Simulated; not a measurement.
EuPb3 (Cu3Au type, Pm-3m) under volume change, DFT-PBE with PAW potentials, scaled uniformly.

```csv
V (Å³/atom),E − E(relaxed) (meV/atom),P (GPa)
27.901,…,…
28.821,15.1,2.80
29.741,3.6,1.28
30.661,0.0,0.00
31.580,…,…
32.500,12.0,-1.99
33.420,25.7,-2.75
```

### Question
What belongs in the gaps?

### Answer

- 27.901, E − E(relaxed) (meV/atom): 36.3
- 27.901, P (GPa): 4.61
- 31.580, E − E(relaxed) (meV/atom): 3.2
- 31.580, P (GPa): -1.08

### Question
What does a third-order Birch–Murnaghan fit give for V₀, B₀ and B′?

### Answer
V₀ = 30.66 Å³/atom, B₀ = 39.1 GPa, B′ = 4.7.

The workflow started from an entry of the Crystallography Open Database (COD). Whether it is the stable phase at ambient conditions was not checked. The cell was relaxed with PBE under the symmetry of its start, as lowered by the spin order; its stability against distortions is not shown here. Magnetic state: antiferromagnetic, chosen from 3 collinear starts compared on coarse meshes (ties went to the first, and starts can fall back to one state), not a proven ground state. Caveat: open 4f shells can settle in a state that is not the lowest. No Hubbard U is applied. Scalar-relativistic: spin–orbit coupling is off unless named, which matters more the heavier the elements.

Potentials: the later of the program's two PAW sets.
